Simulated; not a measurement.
The relaxed structure here is a generated cell of Co2Si: the first start was made by placing the elements on the sites of a structure type, and the end was not matched to a known phase here, so it may be hypothetical.

A relaxed structure of Co2Si. Calculation: r2SCAN (plane waves to 500 eV, PAW, scalar-relativistic).

```xyz
9
Lattice="6.6358 0.0000 0.0000 -3.3179 5.7467 0.0000 0.0000 0.0000 2.5542" Properties=species:S:1:pos:R:3 pbc="T T T"
Co     1.1173     1.9352     0.5813
Co     4.4012     0.0000     0.5813
Co    -2.2006     3.8115     0.5813
Co    -1.1173     1.9352     1.9729
Co     2.2006     3.8115     1.9729
Co     2.2346     0.0000     1.9729
Si     0.0000     0.0000     0.0000
Si     3.3179     1.9156     1.2771
Si     0.0000     3.8312     1.2771
```

Task: Determine the symmetry and give the standard cell with its independent sites.

Result: Space group P-31m (No. 162); a = b = 6.6358 Å, c = 2.5542 Å, α = β = 90.00°, γ = 120.00°

```
atom  site  symmetry       x       y       z
----  ----  --------  ------  ------  ------
Co      6k       ..m  0.3367  0.3367  0.2276
Si      1a      -3.m  0.0000  0.0000  0.0000
Si      2d       3.2  0.3333  0.6667  0.5000
```

Task: Give the shortest distances between elements (the closest pairs, up to four, under 3.6 Å).

Result: Co–Si 2.31 Å; Co–Co 2.46 Å; Si–Si 2.55 Å.

```yaml
volume_per_atom: 10.82 Å³
band_gap: no gap (metallic)
Density of states at the Fermi level: about 0.71 states/eV/atom (0.05 eV Fermi–Dirac broadening, 8×8×18 k-mesh)
magnetic_moment: net 0.79 μB/atom, ferromagnetic
```

Spin state reached: ferromagnetic (net 0.79 μB/atom), from parallel starting moments; other spin orders were not run from this start. r2SCAN tends to overstate moments in metals.

The run could not lose the symmetry of its start: the end is stationary, and may be a saddle point rather than a minimum.
